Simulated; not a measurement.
Here is the system:

hypothetical TaGe2 (fluorite)

```yaml
crystal:
  lattice:
    - [0.00000, 3.13693, 3.13693]
    - [3.13693, 0.00000, 3.13693]
    - [3.13693, 3.13693, 0.00000]
  atoms:
    - { symbol: Ta, position: [0.00000, 0.00000, 0.00000] }
    - { symbol: Ge, position: [0.25000, 0.25000, 0.25000] }
    - { symbol: Ge, position: [0.75000, 0.75000, 0.75000] }
```

The atoms are displaced by Q × the pattern below (from a DFPT mode at Γ, largest move 1; Q in Å), at fixed cell. It is one choice among 3 degenerate patterns.

```csv
atom,x,y,z
Ge2,0.000,0.000,-1.000
Ge3,0.000,0.000,1.000
```

Atoms not listed stay in place.

The numbers are results of PBE (plane waves to 420 eV, PAW, scalar-relativistic), not measurements. k mesh 13×13×13 (Γ-centred), Fermi-Dirac smearing 0.05 eV. The energy includes the smearing's −TS. With partly filled bands, energies and forces of such displacements shift with the k mesh and the smearing. Spin-orbit coupling is left out, though Ta is heavy. TaGe2 is run without spin polarisation. TaGe2 was placed on the fluorite prototype; in this space group it isn't among the measured cells at hand, so it is a hypothetical phase, unless it forms under other conditions. TaGe2 was relaxed with its symmetry unable to fall. ΔE is measured from the undisplaced structure.

The scan covers Q from -0.280 to 0.280 Å in 13 points.

### Question
Which space group does the distorted structure have?

### Answer
Immm (No. 71), lowered from Fm-3m.

### Question
Is this a single well or a double well?

### Answer
A single well with its minimum at or next to zero displacement.

### Question
Is the energy the same for equal positive and negative displacements?

### Answer
Even: the same for both signs.

### Question
What is the energy change at Q = 0.280 Å?

### Answer
502 meV/cell.

### Question
What harmonic wavenumber does the curvature at Q = 0 give?

### Answer
143 cm⁻¹.

(A displaced cell: forces are minus the slopes of the energy, force constants its curvatures, and phonons follow from these.)
